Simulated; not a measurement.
BiB (zinc blende, space group No. 216) under volume change, the unnamed program at the PBE level (PAW), scaled uniformly.

```tsv
V (Å³/atom)	E − E(relaxed) (meV/atom)	P (GPa)	gap on the k-mesh (eV)
19.148	46.6	8.60	0.72
19.779	19.5	5.24	0.60
20.410	4.6	2.40	0.39
21.042	0.0	0.00	0.16
21.673	4.0	-1.95	0.00
22.304	15.2	-3.67	0.00
22.935	32.6	-5.13	0.00
```

Problem. What does a third-order Birch–Murnaghan fit give for V₀, B₀ and B′?

Solution. V₀ = 21.05 Å³/atom, B₀ = 72.7 GPa, B′ = 4.7.

Space group F-43m (zinc blende). A made-up cell: these elements were put on the sites of a structure type; neither database checked (COD, Materials Project) lists it. Its standing as an ambient phase is unchecked. The cell was relaxed with PBE under the symmetry of its start; of distortions, only those at the zone centre were tested. Scalar-relativistic: spin–orbit coupling is off unless named, which matters more the heavier the elements.

Potentials: the later of the program's two PAW sets.
